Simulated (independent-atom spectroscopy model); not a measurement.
Simulated ion backscattering from a thin film (Rutherford cross sections with L'Ecuyer screening, mean atomic weights, no energy loss or resonances); ideal resolution, and atoms about as light as the ion give no peak. Conditions: 2 MeV ⁴He ions, scattering angle 170°.

Question: Which composition gives this spectrum?

```
energy (keV)  relative intensity
         725                14.4
         856                 9.5
        1463               100.0
```

In this model the signal per atom, relative to the largest, is 0.108 for the peak at 725, 0.142 for the peak at 856, 1.00 for the peak at 1463.

A. VO₂F
B. V₃O₂F₆
C. V₂O₂F₃
D. V₃O₄F₂

Answer: D. Assignments: 725 O, 856 F, 1463 V. Intensity over signal per atom gives O 14.4/0.108 ≈ 130, F 9.5/0.142 ≈ 67, V 100.0/1.00 ≈ 100, in the ratio 4 : 2 : 3.
